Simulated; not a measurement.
Input:

SnSb:
```cif
data_SbSn
_chemical_formula_sum 'Sn1 Sb1'
_space_group_name_H-M_alt 'P 1'
_space_group_IT_number 1
_cell_length_a 4.33837
_cell_length_b 4.33837
_cell_length_c 4.33837
_cell_angle_alpha 60.000
_cell_angle_beta 60.000
_cell_angle_gamma 60.000
loop_
_space_group_symop_operation_xyz
  'x, y, z'
loop_
_atom_site_label
_atom_site_type_symbol
_atom_site_fract_x
_atom_site_fract_y
_atom_site_fract_z
_atom_site_occupancy
Sn1 Sn 0.00000 0.00000 0.00000 1
Sb1 Sb 0.50000 0.50000 0.50000 1
```

This is the r²SCAN-relaxed structure.

Problem. All from the unnamed program at the r²SCAN level (PAW), unless another level is named. Predict the bulk modulus (Birch–Murnaghan fit).

Solution. 58.0 GPa.

Problem. Next, the highest zone-centre frequency?

Solution. 65 cm⁻¹.

Problem. What about the elastic constants (relaxed ions, GPa)?

Solution. C11 = 134, C12 = 19.4, C44 = 20.4.

Space group Fm-3m (rock salt). The workflow started from an entry of the Crystallography Open Database (COD), which files this formula under 2 space groups. Whether it is the stable phase at ambient conditions was not checked. The cell was relaxed with r²SCAN under the symmetry of its start; of distortions, only those at the zone centre were tested. As this level gives no gap, shear constants depend on the k-mesh and smearing (Fermi–Dirac, 0.1 eV here). As this level gives no gap, phonon frequencies hold no LO–TO term and depend on the k-mesh and smearing (Fermi–Dirac, 0.1 eV here). Scalar-relativistic: spin–orbit coupling is off unless named, which matters more the heavier the elements.

Potentials: the later of the program's two PAW sets.
